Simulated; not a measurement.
## GaBAs₂ (ordering on zincblende): G0W0 against its settings

An ordered 4-atom cell of GaBAs₂ on the zincblende lattice (P-4m2), relaxed with r2SCAN; one-shot G0W0 without spin-orbit coupling. Simulation only: spin-unpolarised, and no claim that this is the phase found in nature.

```cif
data_structure
_symmetry_space_group_name_H-M 'P-4m2'
_symmetry_Int_Tables_number 115
_cell_length_a 3.6616
_cell_length_b 3.6616
_cell_length_c 5.3548
_cell_angle_alpha 90.000
_cell_angle_beta 90.000
_cell_angle_gamma 90.000
_cell_volume 71.79
loop_
_atom_site_label
_atom_site_type_symbol
_atom_site_symmetry_multiplicity
_atom_site_Wyckoff_symbol
_atom_site_fract_x
_atom_site_fract_y
_atom_site_fract_z
_atom_site_occupancy
B1 B 1 a 0.00000 0.00000 0.00000 1
As1 As 2 g 0.00000 0.50000 0.21397 1
Ga1 Ga 1 c 0.50000 0.50000 0.50000 1
```

Gaps are read over the mesh points alone. G0W0 values are finite-basis, finite-mesh values.

| start | potentials | frequency model | mesh | empty bands | screening cutoff (eV) | Kohn-Sham gap (eV) | G0W0 gap (eV) | rough cost |
| --- | --- | --- | --- | --- | --- | --- | --- | --- |
| PBE | PAW | contour deformation | 4×4×2 | 116 | 80 | 0.51 | 0.96 | 40 core-seconds |
| PBE | PAW | contour deformation | 4×4×2 | 270 | 140 | 0.51 | 1.03 | 4 core-minutes |
| HSE06 | PAW | contour deformation | 4×4×2 | 270 | 140 | 1.19 | 1.37 | 6 core-minutes |
| LDA | PAW | contour deformation | 4×4×2 | 270 | 140 | 0.40 | 0.99 | 4 core-minutes |
| r2SCAN | PAW | contour deformation | 4×4×2 | 270 | 140 | 0.77 | 1.20 | 4 core-minutes |
| PBE | PAW | Godby-Needs pole | 4×4×2 | 270 | 140 | 0.51 | 1.05 | 2.8 core-minutes |
| PBE | PAW | contour deformation | 6×6×4 | 116 | 80 | 0.51 | 1.01 | 5 core-minutes |
| PBE | norm-conserving | contour deformation | 4×4×2 | 270 | 140 | 0.51 | 1.05 | 7 core-minutes |

Over the mesh points the PBE gap of 0.51 eV becomes a quasiparticle gap of 1.03 eV (Γ to M), a change of +0.52 eV. Renormalisation factors Z lie between 0.74 and 0.78.

Raising bands and cutoff together moves the gap by +0.07 eV (80 to 140 eV); the last step is still large, so the basis limit isn't reached. Starting from HSE06 (1.19 eV against PBE's 0.51 eV) gives 1.37 eV, +0.34 eV from G0W0@PBE at the same screening cutoff. Starting from LDA (0.40 eV against PBE's 0.51 eV) gives 0.99 eV, -0.04 eV from G0W0@PBE at the same screening cutoff. Starting from r2SCAN (0.77 eV against PBE's 0.51 eV) gives 1.20 eV, +0.17 eV from G0W0@PBE at the same screening cutoff. The Godby-Needs plasmon pole differs from contour deformation by +0.02 eV. A 6×6×4 mesh in place of 4×4×2 changes the opening over PBE by +0.05 eV (the gap on the mesh by +0.05 eV). Norm-conserving potentials (wave cutoff 1143 eV against 420 eV) shift the quasiparticle gap by +0.02 eV and the PBE gap by 0.00 eV. On these meshes the dielectric constant comes out too large, which adds an error that these runs don't bound. r2SCAN runs take a wave cutoff of 500 eV.

The program warns that the k mesh is coarse for exact exchange in some of these runs, so their gaps aren't converged.

With a shallow d shell on the cation, G0W0 converges slowly in bands and cutoff, so these values are in doubt.

Hardware for the timed runs behind this: 2 threads of Arm Neoverse V2. The hosts were shared with other jobs. The program was a development build.
